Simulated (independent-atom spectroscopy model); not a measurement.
## X-ray reflectivity of Ga₂O₃ / V / HfN / Cr / MgO

Model calculation of the specular X-ray reflectivity by Parratt recursion with Névot-Croce roughness and Henke factors; no beam divergence or background; θ is the grazing angle of incidence, not 2θ. Photon energy 8047.8 eV; layers from the top.

```
layer  density (g/cm³)  thickness (nm)  roughness of its top (nm)
Ga₂O₃             5.81            4.44                       0.85
    V             5.52            14.2                       0.12
  HfN            12.52            5.68                       0.35
   Cr             7.06             1.8                        0.6
  MgO             3.58       substrate                        0.3
```

(θ (°), log₁₀ R): (0.090, -0.01), (0.130, -0.01), (0.170, -0.02), (0.210, -0.03), (0.250, -0.04), (0.290, -0.08), (0.330, -0.21), (0.370, -2.03), (0.410, -0.53), (0.450, -0.64), (0.490, -1.44), (0.530, -1.21), (0.570, -1.09), (0.610, -1.46), (0.650, -2.45), (0.690, -2.42), (0.730, -2.27), (0.770, -2.61), (0.810, -2.93), (0.850, -2.99), (0.890, -3.56), (0.930, -3.53), (0.970, -2.86), (1.010, -2.74), (1.050, -2.98), (1.090, -3.55), (1.130, -3.61), (1.170, -3.31), (1.210, -3.32), (1.250, -3.55), (1.290, -3.97), (1.330, -4.64), (1.370, -4.50), (1.410, -3.92), (1.450, -3.70), (1.490, -3.73), (1.530, -3.97), (1.570, -4.27), (1.610, -4.29), (1.650, -4.26), (1.690, -4.42), (1.730, -4.79), (1.770, -5.31), (1.810, -5.52), (1.850, -5.18), (1.890, -4.83), (1.930, -4.64), (1.970, -4.59), (2.010, -4.56), (2.050, -4.49), (2.090, -4.42), (2.130, -4.45), (2.170, -4.60), (2.210, -4.84), (2.250, -5.06), (2.290, -5.18), (2.330, -5.37), (2.370, -5.82), (2.410, -6.48), (2.450, -5.88)

The reflectivity stays below one half from 0.37° on. Away from its ends the grid shows 9 minima deeper than 0.02 in log₁₀ R, and log₁₀ R is -5.9 at 2.45°.
